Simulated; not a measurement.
# How far is this Al3Cu2 from the hull?

Computed with DFT PBE, scalar-relativistic, plane waves, PAW. All cells share a 420 eV cutoff and Γ-centred k meshes spaced at most about 0.3 Å⁻¹ (about 0.25 or finer for metals, 2π included). No spin polarisation.

The zero of energy is the elements' standard structures at the same level; no fitted shifts are applied.

These are static total energies at zero pressure.

The competitors are the elements and 6 reference phases of this chemical system (from databases or known types: Al2Cu, Al3Cu, Al3Cu2, Al4Cu9, AlCu, AlCu3), relaxed at the same level; other known phases may be missing.

The candidate was reached from: Al and Cu ordered on hcp sites.

Space group P-6m2 (No. 187). a = 2.814 Å, b = 2.814 Å, c = 20.966 Å, α = 90.00°, β = 90.00°, γ = 120.00°
```
atom  site  symmetry       x       y       z
  Al    2g       3m. 0.0000  0.0000  0.9034
  Al    2g       3m. 0.0000  0.0000  0.2909
  Al    2h       3m. 0.3333  0.6667  0.4024
  Cu    1b      -6m2  0.0000  0.0000  0.5000
  Cu    1c      -6m2  0.3333  0.6667  0.0000
  Cu    2h       3m. 0.3333  0.6667  0.1928
```

The lowest competing mixture at this composition:

```csv
phase,space group,source,share of atoms,ΔE_f (eV/atom)
AlCu,P-1 (No. 2),Materials Project,0.4000,-0.220
Al2Cu,Fm-3m (No. 225),Materials Project,0.6000,-0.185
```

Question: What are the hull's energy here, the candidate's formation energy and its margin?

Answer: The hull lies at -0.199 eV/atom, the weighted sum of the last column. The candidate has -0.062 eV/atom, which is 137 meV/atom above it. The candidate matches no cell in the subsets of the Crystallography Open Database and the Materials Project at hand. It is metastable at best. Whether it is a true minimum wasn't tested by phonons.
